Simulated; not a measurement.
**Energy ranking of NbSiN3 structures**

All numbers below come from DFT PBE, scalar-relativistic, plane waves, PAW. Settings: cutoff 420 eV, Γ-centred meshes spaced at most about 0.3 Å⁻¹, and about 0.25 Å⁻¹ or finer for metals (2π included), Gaussian smearing. No spin polarisation.

The zero of energy is the elements' standard structures at the same level (N₂ as a molecule); no fitted shifts are applied.

These are static total energies at zero pressure. The comparison covers the computed candidates alone. Kohn–Sham gaps at this level usually fall short of measured ones.

Invented guesses were relaxed alike, and ends that match in structure were merged. ΔE counts from the first row. Coordination counts N atoms around Nb and Si (those within 1.25 times the shortest such distance or 1.15 times the sum of covalent radii; a plus sign parts nearer from farther groups). The ends were matched against large subsets of the Crystallography Open Database and the Materials Project, so a missing match doesn't prove that a structure is unreported.

```json
{"#": "1", "reached from": "a cell proposed by chemical analogy", "type and space group": "Cc (No. 9)", "atoms": "10", "Å³/atom": "14.8", "coordination": "Nb 1+3+1, Si 4", "ΔE (meV/atom)": "0", "gap on mesh (eV)": "2.28", "in databases": "no match"}
{"#": "2", "reached from": "a cell proposed by chemical analogy", "type and space group": "P2_1 (No. 4)", "atoms": "10", "Å³/atom": "15.4", "coordination": "Nb 1+3, Si 4", "ΔE (meV/atom)": "59", "gap on mesh (eV)": "1.77", "in databases": "no match"}
{"#": "3", "reached from": "a cell proposed by chemical analogy", "type and space group": "Cm (No. 8)", "atoms": "10", "Å³/atom": "13.9", "coordination": "Nb 5, Si 4", "ΔE (meV/atom)": "59", "gap on mesh (eV)": "1.37", "in databases": "no match"}
{"#": "4", "reached from": "CsClO3 type (P2_1/m), changed on relaxing", "type and space group": "Cmcm (No. 63)", "atoms": "10", "Å³/atom": "10.1", "coordination": "Nb 7, Si 4", "ΔE (meV/atom)": "85", "gap on mesh (eV)": "0.00", "in databases": "no match"}
```

The lowest: Space group Cc (No. 9), monoclinic, a = 10.038 Å, b = 5.538 Å, c = 5.320 Å, β = 91.7°. Nb has 1 N at 1.80 Å, 2 N at 1.97–2.04 Å, 1 N at 2.19 Å, 1 N at 2.40 Å and 2 Si at 2.92–2.98 Å; Si is surrounded by 4 N at 1.69–1.78 Å and 2 Nb at 2.92–2.98 Å; around N on its first site lie 1 Si at 1.69 Å and 1 Nb at 1.80 Å; around N on its second site lie 2 Si at 1.75–1.78 Å, 1 Nb at 2.19 Å and 1 Nb at 2.40 Å; around N on its third site lie 1 Si at 1.74 Å and 2 Nb at 1.97–2.04 Å. Its energy over the elements is −0.814 eV/atom. A negative formation energy is needed for stability but isn't enough: competing phases decide. An observed structure of this formula, if there is one, may be missing.

```cif
data_structure
_symmetry_space_group_name_H-M 'Cc'
_symmetry_Int_Tables_number 9
_cell_length_a 10.0377
_cell_length_b 5.5379
_cell_length_c 5.3201
_cell_angle_alpha 90.000
_cell_angle_beta 91.660
_cell_angle_gamma 90.000
_cell_volume 295.61
loop_
_atom_site_label
_atom_site_type_symbol
_atom_site_symmetry_multiplicity
_atom_site_Wyckoff_symbol
_atom_site_fract_x
_atom_site_fract_y
_atom_site_fract_z
_atom_site_occupancy
Nb1 Nb 4 a 0.17446 0.78563 0.81337 1
Si1 Si 4 a 0.33032 0.33082 0.76982 1
N1 N 4 a 0.49562 0.27061 0.77656 1
N2 N 4 a 0.26966 0.54539 0.54625 1
N3 N 4 a 0.22995 0.09426 0.66400 1
```

The second: Space group P2_1 (No. 4), monoclinic, a = 5.748 Å, b = 5.160 Å, c = 5.867 Å, β = 117.8°. Nb is surrounded by 1 N at 1.81 Å and 3 N at 1.98–2.02 Å; around Si lie 4 N at 1.70–1.77 Å; N on its first site is surrounded by 1 Si at 1.70 Å and 1 Nb at 1.81 Å; N on its second site is surrounded by 1 Si at 1.77 Å and 2 Nb at 1.98–2.02 Å; 1 more site not described. Counting N atoms around Nb and Si, the first has Nb 1+3+1, Si 4 and the second has Nb 1+3, Si 4. Cells relaxed within their symmetry can be saddle points. Some candidate types were left out of the draw beforehand, so a known form may be missing.
